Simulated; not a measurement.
B6P:
```cif
data_B36P6
_chemical_formula_sum 'B36 P6'
_space_group_name_H-M_alt 'R-3m :H'
_space_group_IT_number 166
_space_group_name_Hall '-R 3 2"'
_cell_length_a 5.96944
_cell_length_b 5.96944
_cell_length_c 11.78854
_cell_angle_alpha 90.000
_cell_angle_beta 90.000
_cell_angle_gamma 120.000
loop_
_atom_site_label
_atom_site_type_symbol
_atom_site_symmetry_multiplicity
_atom_site_Wyckoff_symbol
_atom_site_fract_x
_atom_site_fract_y
_atom_site_fract_z
_atom_site_occupancy
B1 B 18 h 0.15543 0.31086 0.02840 1
B2 B 18 h 0.20866 0.10433 0.11757 1
P1 P 6 c 0.00000 0.00000 0.40505 1
```
(The calculation used a cell of 14 atoms; values per cell refer to that cell.)

Relaxed at zero pressure with DFT-PBEsol with PAW potentials.

### Question
The volume is raised by 6 % and shape and atoms relax at that volume. What pressure results, and how do the axes share the change?

### Answer
-10.7 GPa; a 1.8 %, b 1.8 %, c 2.3 %; the energy rises by 18 meV/atom.

### Question
The gap sampled on the k-mesh is 2.40 eV before. And after?

### Answer
2.39 eV.

### Question
Give the new structure.

### Answer

Space group R-3m, hexagonal axes (No. 166); a = b = 6.078 Å, c = 12.055 Å, α = β = 90.00°, γ = 120.00°

```tsv
atom	site	symmetry	x	y	z
B	18h	.m	0.1549	0.3098	0.0284
B	18h	.m	0.2092	0.1046	0.1167
P	6c	3m	0.0000	0.0000	0.4051
```

The phase is kept; no other phase was compared at this pressure.

The workflow started from a Materials Project entry (that database holds measured and hypothetical structures alike); the Crystallography Open Database copy checked does not list it. Whether it is the stable phase at ambient conditions was not checked. The PBEsol relaxation kept the symmetry of its start; its stability against distortions is not shown here.

Potentials: the earlier of the program's two PAW sets. The files were generated under PBE; for other functionals the program regenerates the frozen cores, and for LDA and PBEsol the local potential too.
